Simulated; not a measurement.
Input:

Input:
```yaml
crystal:
  lattice:
    - [0.0, 3.284985, 3.284985]
    - [3.284985, 0.0, 3.284985]
    - [3.284985, 3.284985, 0.0]
  atoms:
    - { symbol: Sn, position: [0.0, 0.0, 0.0] }
    - { symbol: Sn, position: [0.25, 0.25, 0.25] }
kpoints:
  mp_grid: { grid: [11, 11, 11] }
hamiltonian:
  xc: r2scan
  pseudopotentials: { paw: { folder: ./paw }, kind: paw }
scf:
  occupations: { method: gaussian, width: 0.1 }
relax:
  f_tol: 0.01
  max_steps: 60
  cell: { stress_tol: 0.004 }
output: { eigenvalues: true }
```

Output (shortened):

```
Pseudopotential: Sn, paw, valence charge 14
Functional definition: r2SCAN
Crystal: 2 atoms, lattice volume = 70.897 Å³
Basis set: ecut = 500 eV, 1807 PW (Γ), exchange–correlation on 144×144×144 points (64 copies of the dense FFT grid, shifted against one another)
Bands: 18, of which v1, the nominal top of the filled ones, is band 14 counted from 1 (13 counted from 0)
Symmetry: 48 space group operations
Space group: Fd-3m (ITA 227), of the structure as read, at distance tolerance 4.1e-5 Å
k-points: 56 of 1331
iter 1 solved again at ethr=1.13e-3 eV; its pass at ethr=3.10e-3 eV (dr2=3.16e-1 eV) is discarded
SCF iter   1: F=—  HF=-12077.336556 eV  |F-HF|=—  |Δ(HF+E_count)|=         —  Δρ=2.13e-2  dr2=3.18e-1  dr2_τ=3.93e-3  ethr=1.13e-3  ⟨swp⟩=1.0  Hψ=6936  notcnv=0
preconditioner: auto → none
SCF iter   2: F=—  HF=-12077.391405 eV  |F-HF|=—  |Δ(HF+E_count)|=   5.48e-2  Δρ=1.10e-2  dr2=7.29e-2  dr2_τ=7.80e-4  ethr=1.13e-3  ⟨swp⟩=2.0  Hψ=1229  notcnv=0
SCF iter   3: F=—  HF=-12077.408817 eV  |F-HF|=—  |Δ(HF+E_count)|=   1.74e-2  Δρ=7.83e-4  dr2=1.46e-4  dr2_τ=1.30e-5  ethr=2.60e-4  ⟨swp⟩=3.0  Hψ=2015  notcnv=0
SCF iter   4: F=—  HF=-12077.408970 eV  |F-HF|=—  |Δ(HF+E_count)|=   1.53e-4  Δρ=1.20e-4  dr2=5.41e-6  dr2_τ=8.17e-8  ethr=5.20e-7  ⟨swp⟩=3.0  Hψ=1797  notcnv=0
SCF iter   5: F=—  HF=-12077.408976 eV  |F-HF|=—  |Δ(HF+E_count)|=   6.16e-6  Δρ=3.83e-5  dr2=8.92e-7  dr2_τ=1.17e-8  ethr=1.93e-8  ⟨swp⟩=2.0  Hψ=1794  notcnv=0
SCF iter   6: F=-12077.408975 eV  HF=-12077.408975 eV  |F-HF|=6.46e-9  |Δ(HF+E_count)|=   5.47e-7  Δρ=3.46e-6  dr2=3.56e-9  dr2_τ=9.53e-11  ethr=3.57e-10  ⟨swp⟩=5.3  Hψ=5502  notcnv=0
SCF 1 converged in 6 iterations: F = -12077.408975 eV  dr2 = 3.56e-9
relax step   1: F+E_penalty+E_count = -12077.40897550 eV  Δ(F+E_penalty+E_count) = +0.000e0 eV  max|allowed force component| = 5.782e-18 eV/Å  Δτ_max = 0.0000 Å  P = -0.036 GPa  Ω = 70.897 Å³  (6 SCF iters, dr2 threshold 1.00e-7 eV, accepted)
Crystal: 2 atoms, lattice volume = 70.805 Å³
iter 1 solved again at ethr=7.08e-9 eV; its pass at ethr=3.10e-3 eV (dr2=1.98e-6 eV) is discarded
SCF iter   1: F=—  HF=-12077.408957 eV  |F-HF|=—  |Δ(HF+E_count)|=         —  Δρ=2.47e-5  dr2=8.17e-7  dr2_τ=6.31e-6  ethr=7.08e-9  ⟨swp⟩=3.0  Hψ=6110  notcnv=0
preconditioner: auto → none
SCF iter   2: F=—  HF=-12077.408982 eV  |F-HF|=—  |Δ(HF+E_count)|=   2.55e-5  Δρ=2.13e-5  dr2=3.12e-7  dr2_τ=1.64e-9  ethr=2.92e-9  ⟨swp⟩=2.5  Hψ=1822  notcnv=0
SCF iter   3: F=—  HF=-12077.408982 eV  |F-HF|=—  |Δ(HF+E_count)|=   1.50e-7  Δρ=4.86e-6  dr2=1.64e-8  dr2_τ=1.46e-9  ethr=1.11e-9  ⟨swp⟩=2.9  Hψ=1803  notcnv=0
SCF iter   4: F=-12077.408982 eV  HF=-12077.408982 eV  |F-HF|=5.53e-10  |Δ(HF+E_count)|=  8.73e-11  Δρ=1.90e-6  dr2=1.64e-9  dr2_τ=6.14e-11  ethr=1.17e-11  ⟨swp⟩=6.3  Hψ=4770  notcnv=0
SCF 2 converged in 4 iterations: F = -12077.408982 eV  dr2 = 1.64e-9
relax step   2: F+E_penalty+E_count = -12077.40898241 eV  Δ(F+E_penalty+E_count) = -6.917e-6 eV  max|allowed force component| = 3.701e-17 eV/Å  Δτ_max = 0.0000 Å  P = +0.019 GPa  Ω = 70.805 Å³  energy of the carried Pulay correction = +2.108e-6 eV  (4 SCF …
Crystal: 2 atoms, lattice volume = 70.837 Å³
iter 1 solved again at ethr=9.27e-10 eV; its pass at ethr=3.10e-3 eV (dr2=2.60e-7 eV) is discarded
SCF iter   1: F=—  HF=-12077.408980 eV  |F-HF|=—  |Δ(HF+E_count)|=         —  Δρ=1.01e-5  dr2=1.22e-7  dr2_τ=7.67e-7  ethr=9.27e-10  ⟨swp⟩=3.0  Hψ=6098  notcnv=0
preconditioner: auto → none
SCF iter   2: F=—  HF=-12077.408984 eV  |F-HF|=—  |Δ(HF+E_count)|=   3.22e-6  Δρ=8.32e-6  dr2=4.60e-8  dr2_τ=2.16e-10  ethr=4.35e-10  ⟨swp⟩=2.3  Hψ=1810  notcnv=0
SCF iter   3: F=—  HF=-12077.408984 eV  |F-HF|=—  |Δ(HF+E_count)|=   1.88e-8  Δρ=1.92e-6  dr2=2.58e-9  dr2_τ=2.06e-10  ethr=1.64e-10  ⟨swp⟩=3.0  Hψ=1803  notcnv=0
SCF iter   4: F=-12077.408984 eV  HF=-12077.408984 eV  |F-HF|=8.73e-11  |Δ(HF+E_count)|=  1.09e-10  Δρ=7.02e-7  dr2=2.29e-10  dr2_τ=8.59e-12  ethr=3.38e-12  ⟨swp⟩=5.0  Hψ=3792  notcnv=0
SCF 3 converged in 4 iterations: F = -12077.408984 eV  dr2 = 2.29e-10
relax step   3: F+E_penalty+E_count = -12077.40898364 eV  Δ(F+E_penalty+E_count) = -1.224e-6 eV  max|allowed force component| = 8.789e-17 eV/Å  Δτ_max = 0.0000 Å  P = +0.000 GPa  Ω = 70.837 Å³  energy of the carried Pulay correction = +1.370e-6 eV  (4 SCF …
Crystal: 2 atoms, lattice volume = 70.837 Å³
iter 1 solved again at ethr=2.04e-7 eV; its pass at ethr=3.10e-3 eV (dr2=5.70e-5 eV) is discarded
SCF iter   1: F=—  HF=-12077.408982 eV  |F-HF|=—  |Δ(HF+E_count)|=         —  Δρ=1.10e-6  dr2=6.93e-10  dr2_τ=2.22e-11  ethr=2.04e-7  ⟨swp⟩=3.6  Hψ=8620  notcnv=0
preconditioner: auto → none
SCF iter   2: F=—  HF=-12077.408983 eV  |F-HF|=—  |Δ(HF+E_count)|=   2.09e-7  Δρ=3.10e-7  dr2=9.37e-11  dr2_τ=8.90e-12  ethr=2.47e-12  ⟨swp⟩=3.6  Hψ=2312  notcnv=0
SCF iter   3: F=—  HF=-12077.408983 eV  |F-HF|=—  |Δ(HF+E_count)|=  2.91e-11  Δρ=1.69e-7  dr2=1.61e-11  dr2_τ=4.33e-13  ethr=3.35e-13 (applied; sched 1.00e-12)  ⟨swp⟩=2.1  Hψ=1790  notcnv=0
SCF iter   4: F=—  HF=-12077.408983 eV  |F-HF|=—  |Δ(HF+E_count)|=    0.00e0  Δρ=5.00e-8  dr2=1.38e-12  dr2_τ=6.48e-14  ethr=5.73e-14 (applied; sched 1.00e-12)  ⟨swp⟩=2.0  Hψ=1794  notcnv=0
SCF iter   5: F=—  HF=-12077.408983 eV  |F-HF|=—  |Δ(HF+E_count)|=  5.46e-12  Δρ=1.40e-8  dr2=1.58e-13  dr2_τ=4.79e-15  ethr=4.93e-15 (applied; sched 1.00e-12)  ⟨swp⟩=3.0  Hψ=1803  notcnv=0
SCF iter   6: F=-12077.408983 eV  HF=-12077.408983 eV  |F-HF|=5.46e-12  |Δ(HF+E_count)|=  9.09e-12  Δρ=4.20e-9  dr2=1.58e-14  dr2_τ=5.17e-16  ethr=1.00e-12  ⟨swp⟩=4.7  Hψ=3099  notcnv=0
SCF 4 converged in 6 iterations: F = -12077.408983 eV  dr2 = 1.58e-14
relax step   4: F+E_penalty+E_count = -12077.40898257 eV  Δ(F+E_penalty+E_count) = +1.064e-6 eV  max|allowed force component| = 1.018e-16 eV/Å  Δτ_max = 0.0000 Å  P = +0.000 GPa  Ω = 70.837 Å³  stress off target by 1.14e-5 GPa  SCF on the basis re-selected at …
basis re-selected at this cell: Δ(F+E_penalty+E_count) = +1.064e-6 eV, ΔP =  0.000 GPa vs the last step
the relaxation is at rest under the 48 symmetry operations that the run kept from its start: a minimum is not shown …
SCF converged after 6 iterations
Stability not checked: this state was not tested for a lower state beside it, because too few of the mixer's solves of this state at the end of the SCF gave a …
Free energy (F): -12077.408983 eV
Harris-Foulkes:  -12077.408983 eV  (|F-HF|=5.46e-12)
Internal energy: -12077.408583 eV  (E = F + TS)
E sigma→0 (E₀):  -12077.408783 eV
Entropy (-TS):   -0.000399 eV (-0.200 meV/atom)
Fermi energy:    7.358795 eV
--- Per-component energies (eV) ---
  E_band       = -276.088507
  E_kinetic    = 334.083483
  E_local      = -2662.591996  (includes V_loc(G=0)·N_el)
  E_nonlocal   = 289.082213
  E_hartree    = 1295.161804
  E_xc         = -229.224965
  E_vxc        = -168.557978  (∫ρ·V_xc dr)
  E_paw        = -8790.674000  (= ΣΔE_a)
  E_vpaw       = -669.507219  (= ΣTr[D̂ρ^β])
  E_aug_tail   = 0.000194  (compensation charges beyond the density's cutoff)
  E_vtau       = 11.079195  (kinetic-family band-sum trace: ∫τ·v_τ [+ j·A + Jᵃ·Aᵃ] dr)
  E_ewald      = -2314.715959
  E_core_change = 1.470642  (= ΣΔE_core)
  E_smearing   = -0.000399  (= −TS)
  E_closure    = 0.000000  (closes the sum)
  Σ components = -12077.408983   (vs F -12077.408983, Δ=0.00e0)
  [band-id]    e_kinetic+e_local+e_nonlocal+2·e_hartree+e_vxc+e_vpaw+e_augmentation_tail+e_vtau = -276.088500   (vs E_band -276.088507, Δ=7.23e-6)
--- Forces (eV/Å), atoms counted from 1 ---
  atom   1  Sn     0.00000000     0.00000000     0.00000000
  atom   2  Sn     0.00000000     0.00000000     0.00000000
  max |Σ_I F_I| component: 3.70e-17 eV/Å
--- Stress (GPa, compression-positive) ---
        0.000011       0.000000       0.000000
        0.000000       0.000011       0.000000
        0.000000       0.000000       0.000011
  P = ⅓ Tr σ = 0.0000 GPa (0.000 kbar)
--- Band table (eV; the first three rows and the last of 56) ---
  k-point 0: bands = ["-15.0116", "-15.0116", "-15.0116", "-14.9527", "-14.9527", "-14.6559", "-14.6559", "-14.6559", "-14.6440", "-14.6440", "-3.5207", "6.7436", "7.3690", "7.3690", "7.3690", "9.5822", "9.5822", "9.5822"]
  k-point 1: bands = ["-15.0179", "-15.0179", "-15.0097", "-14.9441", "-14.9441", "-14.6691", "-14.6691", "-14.6583", "-14.6322", "-14.6322", "-3.4391", "5.6534", "7.2049", "7.2049", "7.9219", "9.7952", "9.7952", "9.9536"]
  k-point 2: bands = ["-15.0291", "-15.0291", "-15.0044", "-14.9268", "-14.9268", "-14.6857", "-14.6857", "-14.6648", "-14.6191", "-14.6191", "-3.1987", "4.2313", "6.8663", "6.8663", "7.9410", "10.2285", "10.2285", "11.0289"]
  k-point 55: bands = ["-15.0811", "-15.0736", "-14.8964", "-14.8538", "-14.8183", "-14.7918", "-14.7814", "-14.7449", "-14.5694", "-14.5620", "-0.6233", "-0.0004", "4.0562", "4.5505", "10.1698", "11.2338", "11.8175", "11.8708"]
--- Relaxed structure (3 steps of the walk, 3 accepted, 1 SCFs on fresh bases) ---
  F+E_penalty+E_count = -12077.40898257 eV   max|allowed force component| = 1.018e-16 eV/Å   (the final SCF, on the basis selected at the relaxed cell)
  cell:  # Å, volume = 70.8374 Å³
    - [0.0, 3.284058338623916, 3.284058338623916]
    - [3.284058338623916, 0.0, 3.284058338623916]
    - [3.284058338623916, 3.284058338623916, 0.0]
  atoms:
    - { symbol: Sn, position: [0.0, 0.0, 0.0] }
    - { symbol: Sn, position: [0.25, 0.25, 0.25] }
```

Cost: roughly 29 core-seconds on shared cores.

This is a known low-temperature phase of the composition, computed here at zero pressure and temperature. The cell was relaxed with r²SCAN under the symmetry of its start; whether a distortion lowers the energy is not shown. Scalar-relativistic: spin–orbit coupling is off unless named, which matters more the heavier the elements.

Potentials: the earlier of the program's two PAW sets. The files were generated under PBE; for other functionals the program regenerates the frozen cores, and for LDA and PBEsol the local potential too.

The program is a plane-wave DFT code.
